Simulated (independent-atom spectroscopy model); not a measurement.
Model calculation of the refractive index n = 1 − δ + i β from Henke atomic scattering factors, independent atoms; the tables cover 30 eV to 30 keV.

The intended calculation: Rb₂ScCuF₆, density 4.016 g/cm³, photon energy 6403.8 eV.

Q: This was typed. What does the program do?

```yaml
formula: Rb2ScCuF6
density: 4.016   # g/cm3
photon_energy: 100000   # eV
```

A: It refuses the input: photon energy outside the tables. The typed 100000 eV is above 30 keV. The sound input gives δ = 1.833e-05 and β = 8.884e-07.
